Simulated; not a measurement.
Q: Each is relaxed and computed with plane-wave PAW PBEsol. Which is the only metal?
A. SnC, zinc blende
B. SrZrO3, R3c (Sr on 6a, Zr on 6a, O on 18b)
C. B4C, Cm (Pearson symbol mS30)
D. Zr2C, P4/nmm (Zr on 2a, Zr on 2c, C on 2c)

A: D, Zr2C, P4/nmm (Zr on 2a, Zr on 2c, C on 2c). Zr2C: metal; SnC: gap 0.77 eV (direct); B4C: gap 2.82 eV (indirect); SrZrO3: gap 3.76 eV (indirect). Constructed cells (a structure type filled with these elements, in neither database checked): Zr2C, P4/nmm (Zr on 2a, Zr on 2c, C on 2c). Typed or built starts, not in the databases checked: SnC, zinc blende; SrZrO3, R3c (Sr on 6a, Zr on 6a, O on 18b). Standing as an ambient phase not checked: B4C, Cm (Pearson symbol mS30). All cells were relaxed under the symmetry of their starts (and spin orders); stability against distortions was not tested throughout. Rows with no word on spin ran without spin polarisation. Spin–orbit coupling is left out wherever it is not named.

Potentials: the earlier of the program's two PAW sets. The files were generated under PBE; for other functionals the program regenerates the frozen cores, and for LDA and PBEsol the local potential too.
